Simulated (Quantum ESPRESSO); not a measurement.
```xyz
6
Lattice="4.4767 0.0000 0.0000 0.0000 4.4767 0.0000 0.0000 0.0000 2.9925" Properties=species:S:1:pos:R:3 pbc="T T T"
Mg     2.2383     2.2383     1.4963
Mg     0.0000     0.0000     0.0000
H      3.1139     3.1139     0.0000
H      1.3628     1.3628     0.0000
H      3.6012     0.8755     1.4963
H      0.8755     3.6012     1.4963
```
The geometry is a computed Materials Project entry, not a measured one. It is MgH2 in P4₂/mnm. Stability against distortions was not tested.

A lattice sum over point charges, one formal value an element (Mg +2, H -1), with no Sternheimer factor, costs far less than a self-consistent run. Taken along the main axis of each site's self-consistent tensor, it gives:

| site | V along that axis, point charges (a.u.) |
|---|---|
| H (atoms 3, 4, 5, 6) | -0.098 |

Task: How do the values of the PAW reconstruction of the field gradient on a scalar-relativistic PBE ground state (a modified build of Quantum ESPRESSO, JTH datasets) compare?

Result: 
```json
[
 {"site": "H", "Vzz, PAW (a.u.)": "-0.056", "PAW over point charges": "0.6"}
]
```
  Cores are frozen. Against all-electron runs on small test molecules, this scheme's |Vzz| missed by −3 to +1 % on H. Mg had no test against all-electron runs.
